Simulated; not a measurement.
The cell whose phonons are given is a generated cell of Cr: the first start was made by placing the elements on the sites of a structure type, and the end was not matched to a known phase here, so it may be hypothetical. Known forms of Cr include space group No. 229.

Phonons of a relaxed structure of Cr by density-functional perturbation theory (low response-accuracy setting, no LO–TO term) at Γ, X (½, 0, 0), Y (0, ½, 0) and S (½, ½, 0), in units of the primitive reciprocal vectors; no point with a component along the third vector was sampled. Level of theory: PBE (plane waves to 420 eV, PAW, scalar-relativistic). Γ-centred k-mesh 10×12×20, Fermi–Dirac smearing 0.05 eV. The values are rounded to 5 cm⁻¹; in metals and narrow-gap cells they move by 10 % and more with mesh and smearing.

```
Cr
1.0
    4.71113     0.00000     0.00000
    0.00000     4.17708     0.00000
    0.00000     0.00000     2.38866
Cr
4
Direct
  0.37946   0.75000   0.86879
  0.87946   0.75000   0.63121
  0.62054   0.25000   0.13121
  0.12054   0.25000   0.36879
```

Space group Pnma (No. 62).

Q: Is this structure dynamically stable at those wavevectors?

A: No instability shows at these points (nothing beyond 15i cm⁻¹, the threshold used here). The softest modes are so low that another k-mesh or smearing could turn them imaginary, and other wavevectors were not sampled, so this does not prove stability.

Q: Give the phonon wavenumbers.

A: 
| q | wavenumbers (cm⁻¹; i marks imaginary) |
|---|---|
| Γ | 0 (×3), 20, 130, 165, 195, 225, 250, 260, 285, 335 |
| X (½, 0, 0) | 15 (×2), 110 (×2), 130 (×2), 210 (×2), 220 (×2), 305 (×2) |
| Y (0, ½, 0) | 110 (×2), 115 (×2), 140 (×2), 160 (×2), 255 (×2), 320 (×2) |
| S (½, ½, 0) | 120 (×4), 160 (×4), 295 (×4) |

No spin polarisation in the result. A magnetic state may lie lower.
